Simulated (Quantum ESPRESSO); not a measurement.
Field gradients of SnH$_{8}$(NCl$_{3}$)$_{2}$ from a PBE PAW density (pw.x of a modified build of Quantum ESPRESSO, JTH datasets) with the all-electron reconstruction of Petrilli and co-workers, 30 Ha, k-mesh 4×4×4 through Γ:

```yaml
crystal:
  lattice:
    - [0.00000, 4.99452, 4.99452]
    - [4.99452, 0.00000, 4.99452]
    - [4.99452, 4.99452, 0.00000]
  atoms:
    - { symbol: Sn, position: [0.00000, 0.00000, 0.00000] }
    - { symbol: H, position: [0.30926, 0.07222, 0.30926] }
    - { symbol: H, position: [0.69074, 0.92778, 0.69074] }
    - { symbol: H, position: [0.69074, 0.69074, 0.69074] }
    - { symbol: H, position: [0.30926, 0.30926, 0.30926] }
    - { symbol: H, position: [0.07222, 0.30926, 0.30926] }
    - { symbol: H, position: [0.92778, 0.69074, 0.69074] }
    - { symbol: H, position: [0.69074, 0.69074, 0.92778] }
    - { symbol: H, position: [0.30926, 0.30926, 0.07222] }
    - { symbol: N, position: [0.25000, 0.25000, 0.25000] }
    - { symbol: N, position: [0.75000, 0.75000, 0.75000] }
    - { symbol: Cl, position: [0.24490, 0.75510, 0.24490] }
    - { symbol: Cl, position: [0.75510, 0.24490, 0.75510] }
    - { symbol: Cl, position: [0.24490, 0.75510, 0.75510] }
    - { symbol: Cl, position: [0.75510, 0.24490, 0.24490] }
    - { symbol: Cl, position: [0.24490, 0.24490, 0.75510] }
    - { symbol: Cl, position: [0.75510, 0.75510, 0.24490] }
```
The cell comes from the Materials Project (a computed structure). It is SnH8(NCl3)2 in Fm-3m; whether this form has been observed was not checked. Stability against distortions was not tested. Forces on the atoms reach 0.18 eV/Å at this level.

Vzz is the sum of three terms, each taken along its main axis: the smooth valence density, the ions (nucleus and frozen core) with the augmentation charges of all other spheres, and the all-electron minus smooth density in the atom's own sphere. The split hangs on the datasets.  Cores are frozen. Against all-electron runs on small test molecules, this scheme's |Vzz| missed by −3 to +1 % on H, −3 to −9 % on Cl.

```
site                               smooth valence density  ions and other spheres  own sphere  Vzz (a.u.)
---------------------------------  ----------------------  ----------------------  ----------  ----------
H (atoms 2, 3, 4, 5, 6, 7, …)                      -1.049                   1.374           ?           ?
Cl (atoms 12, 13, 14, 15, 16, 17)                  -0.019                   0.148           ?           ?
```

Problem. Complete the blanks.

Solution. 
- H (atoms 2, 3, 4, 5, 6, 7, …), own sphere: -0.004
- H (atoms 2, 3, 4, 5, 6, 7, …), Vzz (a.u.): 0.322
- Cl (atoms 12, 13, 14, 15, 16, 17), own sphere: 1.536
- Cl (atoms 12, 13, 14, 15, 16, 17), Vzz (a.u.): 1.666
